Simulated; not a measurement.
ScGePt, in the lowest of the structures calculated here: Pnma (No. 62), oP12; a = 6.640 Å, b = 4.220 Å, c = 7.433 Å, α = β = γ = 90.00°; Sc 4c (0.002, 0.750, 0.296); Ge 4c (0.306, 0.250, 0.407); Pt 4c (0.205, 0.250, 0.083). All values below come from r2SCAN (plane waves to 500 eV, PAW, scalar-relativistic). Element references, the lowest calculated here: Pt (I4/mmm, not the ambient form), Sc (P6₃/mmc), Ge (Fd-3m).

**Question.** Estimate the formation energy of this Pnma form of ScGePt from the elements that r2SCAN returns for this input.

**Answer.** -1.16 eV/atom.

Static energies, no anion corrections, no zero-point energy. Values are rounded to 0.01 eV/atom. Spin-orbit coupling is missing from these energies, which matters for elements this heavy. The compounds carry no spin polarisation.
